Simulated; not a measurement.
YbSi₂:
```
YbSi2
1.0
    3.67357     0.00000     0.00000
    0.00000     3.67357     0.00000
    0.00000     0.00000     4.62135
Si Yb
2 1
Direct
  0.50000   0.00000   0.00000
  0.00000   0.50000   0.00000
  0.00000   0.00000   0.50000
```

Relaxed with PBE. Special points in fractions of this cell's reciprocal vectors: Γ (0.000, 0.000, 0.000); X (0.000, 0.500, 0.000); M (0.500, 0.500, 0.000); Z (0.000, 0.000, 0.500); R (0.000, 0.500, 0.500); A (0.500, 0.500, 0.500).

**Question.** List the band energies nearest the Fermi level at these points for plane-wave PAW PBE.

**Answer.** In eV from the Fermi level; about four levels below and three above (degenerate sets whole), none deeper than 8.9 eV; points with the same levels are listed once.

```tsv
k	below	above
Γ	-0.36 -0.36 -0.35 -0.15 -0.15	2.31 3.42 3.42
X	-0.41 -0.40 -0.37 -0.30	0.09 0.43 0.73
M	-0.39 -0.37 -0.31 -0.31	2.61 4.56 5.66
Z	-0.40 -0.40 -0.39 -0.35 -0.35	0.04 0.07 2.33
R	-0.39 -0.37 -0.30 -0.10	1.39 2.61 2.94
A	-0.39 -0.35 -0.34 -0.05	0.20 0.20 1.60
```

Space group P4/mmm. The cell is a constructed one: a structure type filled with these elements; neither database checked (COD, Materials Project) lists it. COD files the formula under space group No. 191, so this cell is another polymorph or a model. Whether it is the stable phase at ambient conditions was not checked. The cell was relaxed with PBE under the symmetry of its start; whether a distortion lowers the energy is not shown. The workflow began spin-polarised and lost its moments. The 4f shell is in the valence. No Hubbard U is applied. Spin–orbit coupling is left out wherever it is not named.

Potentials: the later of the program's two PAW sets.
